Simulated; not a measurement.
GaN (rock salt, Fm-3m) at seven volumes, the unnamed program at the PBEsol level (PAW), scaled uniformly. One row is withheld.

| V (Å³/atom) | P (GPa) |
|---|---|
| 8.546 | 27.13 |
| 8.827 | 16.53 |
| 9.109 | ? |
| 9.391 | -0.01 |
| 9.673 | -6.41 |
| 9.954 | -11.83 |
| 10.236 | -16.39 |

Fit the shown pressures and predict the withheld one.

P = (3/2)B₀(x^(7/2) − x^(5/2))[1 + (3/4)(B′ − 4)(x − 1)] with x = (V₀/V)^(2/3). Least squares on the six rows gives V₀ = 9.390 Å³/atom, B₀ = 232 GPa, B′ = 4.59. At V = 9.109, x = 1.0205 and P = 7.56 GPa. The run itself gave 7.57 GPa.

This is a known high-pressure phase of the composition, computed here at zero pressure and temperature. The cell was relaxed with PBEsol under the symmetry of its start; phonons on a q-mesh show no instability.

Potentials: the later of the program's two PAW sets.
